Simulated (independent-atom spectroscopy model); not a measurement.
Calculated for a thin film: kinematic factor at the mean atomic weight, Rutherford cross section in the laboratory frame with L'Ecuyer screening, area = atoms × cross section. Energy loss, isotope splitting and nuclear resonances are left out, resolution is ideal, and atoms about as light as the ion give no peak. Conditions: 1 MeV ⁴He ions, scattering angle 170°.

Question: Which composition gives this spectrum?

```
energy (keV)  relative intensity
         311                0.42
         608                 7.5
         893               100.0
```

In this model the signal per atom, relative to the largest, is 0.0126 for the peak at 311, 0.0753 for the peak at 608, 1.00 for the peak at 893.

A. Ce₂S₅N₂
B. Ce₃S₃N
C. Ce₂S₄N
D. Ce₂S₃N₂

Answer: B. Assignments: 311 N, 608 S, 893 Ce. Intensity over signal per atom gives N 0.42/0.0126 ≈ 33, S 7.5/0.0753 ≈ 100, Ce 100.0/1.00 ≈ 100, in the ratio 1 : 3 : 3.
